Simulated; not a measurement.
A plane-wave DFT run (scalar-relativistic PAW potentials unless the input names others): input and command.

```yaml
crystal:
  lattice:
    - [3.9998974211, 0.0, 0.0]
    - [0.0, 3.9998974211, 0.0]
    - [0.0, 0.0, 3.9998974211]
  atoms:
    - { symbol: Sr, position: [0.0, 0.0, 0.0] }
    - { symbol: B, position: [0.0, 0.5, 0.5] }
    - { symbol: B, position: [0.5, 0.0, 0.5] }
    - { symbol: B, position: [0.5, 0.5, 0.0] }
basis:
  ecutwfc: 420
kpoints:
  mp_grid: { grid: [10, 9, 11] }
hamiltonian:
  xc: pbesol
scf:
  occupations: { method: gaussian, width: 0.1 }
  max_iter: 50
output:
  forces: true
  eigenvalues: true
  stress: true
```

```bash
dft run input.yaml --threads 1 --pin off --max-ram 1331MiB --backend cpu --events-out ev --progress --plain --runs-dir out
```

Abridged log:
```
Warning: crystal.symmetry: narrowed to the stabiliser of the k-point mesh — unitary ops 48 → 8; excluded 40 operations that carry a point of the 10×9×11 mesh (shift [0, 0, 0]) off the mesh (the run samples exactly the mesh kpoints.mp_grid names, as under crystal.symmetry.detect: false, and its converged state has the mesh's symmetry, not the crystal's; ε∞, the Born charges and the force constants of a linear response (`dielectric:` by the response, `phonons.method: dfpt`) are averaged over those of the crystal's operations that the state keeps within a tolerance, where `mesh_tensors`, `unavera ...
Basis set: ecut = 420 eV, 1237 PW (Γ), exchange–correlation on 54×54×54 points (8 copies of the dense FFT grid, shifted against one another)
Bands: 14, of which v1, the nominal top of the filled ones, is band 10 counted from 1 (9 counted from 0)
Symmetry: 8 space group operations
k-points: 180 of 990
SCF iter   1: F=—  HF=-3942.225640 eV  |F-HF|=—  |Δ(HF+E_count)|=         —  Δρ=4.43e-3  dr2=1.48e-2  ethr=1.77e-3  ⟨swp⟩=7.2  Hψ=17438  notcnv=0
SCF iter   2: F=—  HF=-3942.222786 eV  |F-HF|=—  |Δ(HF+E_count)|=   2.85e-3  Δρ=2.55e-3  dr2=5.17e-3  ethr=7.80e-5  ⟨swp⟩=2.1  Hψ=4771  notcnv=0
SCF iter   3: F=—  HF=-3942.221211 eV  |F-HF|=—  |Δ(HF+E_count)|=   1.58e-3  Δρ=2.78e-4  dr2=4.55e-5  ethr=2.72e-5  ⟨swp⟩=2.0  Hψ=3476  notcnv=0
SCF iter   4: F=—  HF=-3942.221201 eV  |F-HF|=—  |Δ(HF+E_count)|=   9.51e-6  Δρ=1.10e-4  dr2=8.21e-6  ethr=2.40e-7  ⟨swp⟩=2.1  Hψ=3455  notcnv=0
SCF iter   5: F=—  HF=-3942.221202 eV  |F-HF|=—  |Δ(HF+E_count)|=   8.44e-7  Δρ=3.27e-5  dr2=1.13e-6  ethr=4.32e-8  ⟨swp⟩=2.9  Hψ=4026  notcnv=0
SCF iter   6: F=-3942.221202 eV  HF=-3942.221202 eV  |F-HF|=4.14e-9  |Δ(HF+E_count)|=   7.58e-8  Δρ=9.20e-6  dr2=6.85e-8  ethr=5.26e-10  ⟨swp⟩=4.9  Hψ=11605  notcnv=0
SCF 1 converged in 6 iterations: F = -3942.221202 eV  dr2 = 6.85e-8
SCF converged after 6 iterations
Free energy (F): -3942.221202 eV
Harris-Foulkes:  -3942.221202 eV  (|F-HF|=4.14e-9)
Internal energy: -3942.213712 eV  (E = F + TS)
E sigma→0 (E₀):  -3942.217457 eV
Entropy (-TS):   -0.007490 eV (-1.872 meV/atom)
Fermi energy:    6.441616 eV
--- Forces (eV/Å), atoms counted from 1 ---
  atom   1  Sr     0.00000000     0.00000000     0.00000000
  atom   2  B      0.00000000     0.00000000     0.00000000
  atom   3  B      0.00000000     0.00000000     0.00000000
  atom   4  B      0.00000000     0.00000000     0.00000000
--- Stress (GPa, compression-positive) ---
       -9.034644       0.000000       0.000000
        0.000000      -8.880649       0.000000
        0.000000       0.000000      -9.000039
  P = ⅓ Tr σ = -8.9718 GPa (-89.718 kbar)
```

One setting here is unusual or wrong in general: a mesh that breaks the symmetry (kpoints.mp_grid.grid: [10, 10, 10] → [10, 9, 11]). For this cell it did little harm to the result: the run converged in 6 SCF iterations (reference: 6) with an energy at zero smearing 0.96 meV/atom below the reference's, pressure -8.97 GPa, largest force 0.000 eV/Å, no gap on the mesh. The program drops the symmetry operations that the mesh breaks, which leaves more k-points to solve, 180 here. The stress tensor, though, breaks the crystal's symmetry by up to 0.09 GPa, which comes from the mesh. A reference run from the same start on usual settings converged with pressure -8.97 GPa, largest force 0.000 eV/Å, no gap on the mesh.

Timing: of two timed runs behind this (inputs of 4 atoms), the shorter took 5.5 s of wall time and the longer 17 s, on one thread (processor not recorded). Of these: PBEsol single point, 5.5 s. The program was a development build.
